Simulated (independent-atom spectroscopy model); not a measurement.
# Angle-resolved photoemission from 14 nm Fe on Si

Model calculation of the angle-resolved photoelectron peak ratio of a uniform film on a substrate, with effective attenuation lengths from TPP-2M inelastic mean free paths (nominal band gaps) corrected for elastic scattering by the single-scattering albedo, Dirac-Hartree-Slater cross sections, magic-angle geometry in the dipole approximation. Angles are from the surface normal. Film Fe (7.7 g/cm³) on Si (2.33 g/cm³), photon energy 5414.7 eV, peaks Fe 2s (film) and Si 1s (substrate).

Attenuation lengths: 4.98 nm for the film peak in the film, 4.01 nm for the substrate peak in the film and 6.42 nm in the substrate.

The ratio is R = R∞·[1 − exp(−d/(L_f cos θ))]/exp(−d/(L_s cos θ)), with L_f and L_s the first two lengths and R∞ = 0.6831 the ratio of the bulk signals, which holds the third.

| emission angle (°) | film/substrate ratio |
| --- | --- |
| 0 | 21.1 |
| 10 | 22.4 |
| 20 | 26.7 |
| 30 | 37.1 |
| 40 | 63.7 |
| 45 | 93.8 |
| 50 | 155 |
| 55 | 300 |
